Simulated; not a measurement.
## ThIrGe (BaPtSb-type structure)

Method: PBEsol, scalar-relativistic; no spin polarisation; PAW, 420 eV, Γ-centred 8×8×8 mesh, 0.05 eV Gaussian smearing. The datasets are the program's generated set soft_2.

```cif
data_structure
_symmetry_space_group_name_H-M 'P-6m2'
_symmetry_Int_Tables_number 187
_cell_length_a 4.3904
_cell_length_b 4.3904
_cell_length_c 3.6839
_cell_angle_alpha 90.000
_cell_angle_beta 90.000
_cell_angle_gamma 120.000
_cell_volume 61.50
loop_
_atom_site_label
_atom_site_type_symbol
_atom_site_symmetry_multiplicity
_atom_site_Wyckoff_symbol
_atom_site_fract_x
_atom_site_fract_y
_atom_site_fract_z
_atom_site_occupancy
Th1 Th 1 a 0.00000 0.00000 0.00000 1
Ir1 Ir 1 f 0.66667 0.33333 0.50000 1
Ge1 Ge 1 d 0.33333 0.66667 0.50000 1
```

The start was a prototype's sites filled with these elements, not a measured cell.

Problem. Which orbitals carry the states at the Fermi level, and how many states are there?

Solution. Within 0.1 eV of it: Th 6d 30 %, Ge 4p 27 %, Ir 5d 24 % (shares among the projected shells). The density of states at the Fermi level is about 2.2 states/eV per cell, averaged over 0.3 eV.

Density of states (tetrahedra, averaged over 0.4 eV; states/eV per cell of 3 atoms; energy in eV from the Fermi level; projections on Löwdin-orthogonalised atomic orbitals, summed over sites):

```
    E  total  Th 5f  Ir 5d  Th 6d  Ge 4p  Ir 6s
-5.65    0.0    0.0    0.0    0.0    0.0    0.0
-5.25    1.3    0.0    0.2    0.2    0.4    0.2
-4.85    2.0    0.0    0.4    0.4    0.7    0.3
-4.45    2.2    0.0    0.8    0.4    0.7    0.1
-4.05    1.6    0.0    0.8    0.3    0.5    0.0
-3.65    2.9    0.1    1.5    0.5    0.6    0.1
-3.25    3.9    0.1    2.1    0.6    0.7    0.1
-2.85    3.1    0.1    2.0    0.4    0.4    0.1
-2.45    5.4    0.2    4.2    0.6    0.2    0.1
-2.05    3.6    0.1    2.5    0.5    0.2    0.1
-1.65    2.3    0.1    1.4    0.4    0.1    0.1
-1.25    2.1    0.1    0.9    0.4    0.4    0.1
-0.85    2.5    0.2    1.1    0.5    0.5    0.1
-0.45    2.8    0.3    1.1    0.5    0.7    0.0
-0.05    2.3    0.3    0.6    0.7    0.6    0.0
 0.35    1.8    0.3    0.3    0.7    0.4    0.0
 0.75    1.6    0.3    0.2    0.6    0.3    0.0
 1.15    1.8    0.5    0.3    0.6    0.2    0.0
 1.55    1.6    0.4    0.3    0.7    0.1    0.0
 1.95    1.2    0.7    0.1    0.3    0.0    0.0
 2.35    7.6    5.5    0.6    1.0    0.2    0.1
 2.75    8.4    6.9    0.5    0.6    0.1    0.0
 3.15   13.5   12.0    0.4    0.8    0.2    0.0
 3.55    3.6    2.4    0.2    0.7    0.1    0.0
 3.95    2.8    1.1    0.3    1.1    0.2    0.0
 4.35    3.7    0.9    0.3    1.8    0.2    0.1
 4.75    2.8    0.6    0.2    1.2    0.2    0.1
 5.15    2.0    0.3    0.1    0.8    0.2    0.1
```

With 43 valence electrons in the calculation's cell and no magnetic order, the bands, two electrons each, can't all be full or empty: band theory demands a metal. (Only strong correlation, outside this picture, could make a Mott insulator of it.)

Scalar-relativistic only: spin–orbit splittings of the heavy atoms' levels are missing. Spin polarisation wasn't tried.

A run of the PBEsol single point behind this (3 atoms in its input) took 12 s of wall time on 4 threads of Arm Neoverse V2, with a peak memory of 0.52 GiB. Launch command: `dft run input.yaml --threads 4 --pin off --max-ram 4096MiB --backend cpu --events-out ev --progress --plain --runs-dir out`. The host was shared, so the time is rough. The program was a development build.
